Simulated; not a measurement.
Input:

Input:
```yaml
crystal:
  lattice:
    - [0.0, 1.8770668692, 1.8770668692]
    - [1.8770668692, 0.0, 1.8770668692]
    - [1.8770668692, 1.8770668692, 0.0]
  atoms:
    - { symbol: Rh, position: [0.0, 0.0, 0.0] }
kpoints:
  mp_grid: { grid: [19, 19, 19] }
  band_path:
    path:
      - [[0.0, 0.0, 0.0], [0.5, 0.0, 0.5], [0.625, 0.25, 0.625]]  # Γ-X-U
      - [[0.375, 0.375, 0.75], [0.0, 0.0, 0.0], [0.5, 0.5, 0.5], [0.5, 0.25, 0.75], [0.5, 0.0, 0.5]]  # K-Γ-L-W-X
    npoints: 18
basis: { xc_grid: 2 }
hamiltonian:
  xc: lda
  pseudopotentials: { paw: { folder: ./paw }, kind: paw }
scf:
  n_extra_bands: 8
  convergence: { dr2_threshold: 0.0000000001 }
  occupations: { method: gaussian, width: 0.1 }
checkpoint: { write: metal.run }
output:
  forces: true
  stress: true
  eigenvalues: true
  cutoff_correction: 700 eV
  dos:
    e_range: [-15.0, 12.0]
    de: 0.05
    nscf_kmesh: { grid: [28, 28, 28] }
    projected: { site_lists: { cell: [Rh] } }
```

Output (shortened):

```
Pseudopotential: Rh, paw, valence charge 17
Functional definition: SPW92
Crystal: 1 atoms, lattice volume = 13.227 Å³
Basis set: ecut = 420 eV, 259 PW (Γ), exchange–correlation on 36×36×36 points (8 copies of the dense FFT grid, shifted against one another)
Bands: 17, of which v1, the nominal top of the filled ones, is band 9 counted from 1 (8 counted from 0)
Symmetry: 48 space group operations
Space group: Fm-3m (ITA 225), of the structure as read, at distance tolerance 2.4e-5 Å
k-points: 220 of 6859
SCF iter   1: F=—  HF=-6279.301560 eV  |F-HF|=—  |Δ(HF+E_count)|=         —  Δρ=1.24e-1  dr2=1.83e0  ethr=3.10e-3  ⟨swp⟩=5.0  Hψ=18626  notcnv=0  defer=38
preconditioner: auto → none
SCF iter   2: F=—  HF=-6278.745945 eV  |F-HF|=—  |Δ(HF+E_count)|=   5.56e-1  Δρ=4.70e-2  dr2=1.62e-1  ethr=3.10e-3  ⟨swp⟩=2.7  Hψ=8367  notcnv=0  defer=692
SCF iter   3: F=—  HF=-6278.693386 eV  |F-HF|=—  |Δ(HF+E_count)|=   5.26e-2  Δρ=1.58e-2  dr2=9.21e-3  ethr=9.50e-4  ⟨swp⟩=2.7  Hψ=6396  notcnv=0  defer=692
SCF iter   4: F=—  HF=-6278.690905 eV  |F-HF|=—  |Δ(HF+E_count)|=   2.48e-3  Δρ=8.99e-4  dr2=6.92e-5  ethr=5.42e-5  ⟨swp⟩=1.9  Hψ=4069  notcnv=0  defer=692
SCF iter   5: F=—  HF=-6278.690897 eV  |F-HF|=—  |Δ(HF+E_count)|=   8.01e-6  Δρ=5.76e-5  dr2=3.42e-7  ethr=4.07e-7  ⟨swp⟩=2.5  Hψ=4494  notcnv=0  defer=692
SCF iter   6: F=—  HF=-6278.690898 eV  |F-HF|=—  |Δ(HF+E_count)|=   1.65e-6  Δρ=4.67e-6  dr2=2.26e-9  ethr=2.01e-9  ⟨swp⟩=2.0  Hψ=5347  notcnv=0  defer=692
SCF iter   7: F=-6278.690898 eV  HF=-6278.690898 eV  |F-HF|=1.82e-12  |Δ(HF+E_count)|=  3.33e-10  Δρ=1.34e-7  dr2=4.91e-13  ethr=1.00e-12  ⟨swp⟩=9.0  Hψ=16630  notcnv=0
SCF 1 converged in 7 iterations: F = -6278.690898 eV  dr2 = 4.91e-13
NSCF: frozen V_eff on 110 k-points
NSCF: frozen V_eff on 624 k-points
SCF converged after 7 iterations
Free energy (F): -6278.690898 eV
Harris-Foulkes:  -6278.690898 eV  (|F-HF|=1.82e-12)
Internal energy: -6278.684232 eV  (E = F + TS)
E sigma→0 (E₀):  -6278.687565 eV
Entropy (-TS):   -0.006667 eV (-6.667 meV/atom)
Estimated correction to a cutoff of 700 eV: -0.001841 eV
Fermi energy:    23.215824 eV
--- Per-component energies (eV) ---
  E_band       = -73.027198
  E_kinetic    = 539.011077
  E_local      = -1428.925106  (includes V_loc(G=0)·N_el)
  E_nonlocal   = 303.964929
  E_hartree    = 529.556619
  E_xc         = -201.390997
  E_vxc        = -253.798023  (∫ρ·V_xc dr)
  E_paw        = -3480.338778  (= ΣΔE_a)
  E_vpaw       = -292.393258  (= ΣTr[D̂ρ^β])
  E_aug_tail   = -0.000046  (compensation charges beyond the density's cutoff)
  E_ewald      = -2541.184410
  E_core_change = 0.622482  (= ΣΔE_core)
  E_smearing   = -0.006667  (= −TS)
  E_closure    =  0.000000  (closes the sum)
  Σ components = -6278.690898   (vs F -6278.690898, Δ=0.00e0)
  [band-id]    e_kinetic+e_local+e_nonlocal+2·e_hartree+e_vxc+e_vpaw+e_augmentation_tail = -73.027191   (vs E_band -73.027198, Δ=6.58e-6)
--- Forces (eV/Å), atoms counted from 1 ---
  atom   1  Rh     0.00000000     0.00000000     0.00000000
  max |Σ_I F_I| component: 0.0 eV/Å
--- Stress (GPa, compression-positive) ---
        0.000166       0.000000       0.000000
        0.000000       0.000166       0.000000
        0.000000       0.000000       0.000166
  P = ⅓ Tr σ = 0.0002 GPa (0.002 kbar)
--- Band table (eV; the first three rows and the last of 220) ---
  k-point 0: bands = ["-55.6390", "-23.1039", "-23.1039", "-23.1039", "14.8909", "19.9199", "19.9199", "19.9199", "22.1768", "22.1768", "38.9701", "44.4432", "44.4432", "44.4432", "50.6342", "56.0914", "56.0914"]
  k-point 1: bands = ["-55.6354", "-23.1276", "-23.1071", "-23.1071", "15.0069", "19.8666", "19.9669", "19.9669", "22.1496", "22.1496", "39.1434", "43.8579", "44.6153", "44.6153", "51.3008", "55.3212", "55.6976"]
  k-point 2: bands = ["-55.6249", "-23.1959", "-23.1163", "-23.1163", "15.3410", "19.7308", "20.0921", "20.0921", "22.0884", "22.0884", "39.6178", "42.5803", "45.1188", "45.1188", "52.1306", "54.4795", "54.5715"]
  k-point 219: bands = ["-55.4603", "-23.6771", "-23.6446", "-23.4162", "17.8873", "18.9322", "19.4030", "21.9512", "24.2357", "32.7939", "32.9319", "34.9882", "36.5156", "48.4308", "49.2330", "53.5795", "57.9459"]
```

Cost: roughly 7 core-seconds on shared cores.

The LDA relaxation kept the symmetry of its start. No spin polarisation was allowed. Spin–orbit coupling is left out wherever it is not named.

Potentials: the earlier of the program's two PAW sets. The files were generated under PBE; for other functionals the program regenerates the frozen cores, and for LDA and PBEsol the local potential too.

The program is a plane-wave DFT code.
